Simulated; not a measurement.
With PBE (plane waves, PAW), SnS2 in the hexagonal phase (P6_3mc; Sn on 2b, S on 2b, S on 2a) relaxes to a = 3.702 Å, c = 13.975 Å. Sn has 6 nearest neighbours from 2.60 Å (octahedral); S on 2b has 3 nearest neighbours from 2.60 Å (trigonal pyramidal); S on 2a has 3 nearest neighbours from 2.60 Å (trigonal pyramidal). Its formation energy from the elements is -0.39 eV/atom, with no fitted shifts.

It is gapped at this level: 1.50 eV (indirect). The valence maximum lies on the Γ–M line, 30 % of the way from Γ and the conduction minimum at M (3 equivalent valleys). Electrons at the band edge weigh 0.26, 0.74, 2.2 mₑ (principal values). The hole mass is 0.26, 2.2, 14 mₑ (principal values).

The first step of the workflow began from a Materials Project structure, measured or hypothetical; the Crystallography Open Database copy checked does not list it. It is not the phase usual at ambient conditions (space group No. 164). Symmetry was held in the PBE relaxation; its stability against distortions is not shown here. A crystal of weakly bound layers computed without a dispersion correction: the cell and the soft elastic constants depend strongly on that. The references are the lowest solids computed at this level, not always the standard phases. Scalar-relativistic: spin–orbit coupling is off unless named, which matters more the heavier the elements.

Potentials: the later of the program's two PAW sets.
